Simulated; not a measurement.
In2HgTe4 in space group I-4 (No. 82; In on 2c, Hg on 2a, Te on 8g, In on 2b), PBE in a plane-wave PAW code, all energies at zero smearing, with the estimated change up to a 700 eV cutoff added, with one set of potentials and settings (totals compare only within such a set). Cell of 7 atoms (2 In, 1 Hg, 4 Te): -52931.101 eV.

```
element                reference phase  E (eV/atom)
-------  -----------------------------  -----------
In         I4/mmm, 1 atoms in the cell   -5597.8481
Hg       P6_3/mmc, 2 atoms in the cell  -13813.4607
Te         P3_221, 3 atoms in the cell   -6979.9590
```

Formation energy per atom, worked out: (-52931.101 − 2×(-5597.8481) − 1×(-13813.4607) − 4×(-6979.9590))/7 = -0.301 eV/atom (-29 kJ per mol of atoms), at 0 K, without zero-point energy or fitted corrections.

The workflow started from an entry of the Crystallography Open Database (COD). Whether it is the stable phase at ambient conditions was not checked. Symmetry was held in the PBE relaxation; its stability against distortions is not shown here. The references are the lowest solids computed at this level, not always the standard phases. Scalar-relativistic: spin–orbit coupling is off unless named, which matters more the heavier the elements.

Potentials: the later of the program's two PAW sets.
